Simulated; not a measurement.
**Ti2Ag and its competing phases**

All numbers below come from DFT PBE, scalar-relativistic, plane waves, PAW. All cells share a 420 eV cutoff and Γ-centred k meshes spaced at most about 0.3 Å⁻¹ (about 0.25 or finer for metals, 2π included). No spin polarisation.

Energies over the elements count from the elements' standard structures at the same level, with no fitted energy shifts.

Temperature and zero-point effects are left out.

The competitors are the elements and 3 reference phases of this chemical system (from databases or known types: Ti2Ag, Ti3Ag, TiAg), relaxed at the same level; other known phases may be missing.

The candidate was reached from: WS2 type (P6_3/mmc).

```yaml
crystal:
  lattice:
    - [2.92476, 0.00000, 0.00000]
    - [-1.46238, 2.53291, 0.00000]
    - [0.00000, 0.00000, 14.15121]
  atoms:
    - { symbol: Ti, position: [0.33333, 0.66667, 0.57776] }
    - { symbol: Ti, position: [0.66667, 0.33333, 0.07776] }
    - { symbol: Ti, position: [0.33333, 0.66667, 0.92224] }
    - { symbol: Ti, position: [0.66667, 0.33333, 0.42224] }
    - { symbol: Ag, position: [0.33333, 0.66667, 0.25000] }
    - { symbol: Ag, position: [0.66667, 0.33333, 0.75000] }
```

Problem. Is it stable, and against what?

Solution. Not the lowest form: another structure of the same formula lies lower. Its formation energy is 0.055 eV/atom. The lowest competing phase at this composition is this:

| phase | space group | source | share of atoms | ΔE_f (eV/atom) |
| --- | --- | --- | --- | --- |
| Ti2Ag | I4/mmm (No. 139) | Materials Project | 1.0000 | -0.069 |

The candidate lies 124 meV/atom above this phase. The candidate matches no cell in the subsets of the Crystallography Open Database and the Materials Project at hand. It is metastable at best. Whether it is a true minimum wasn't tested by phonons.
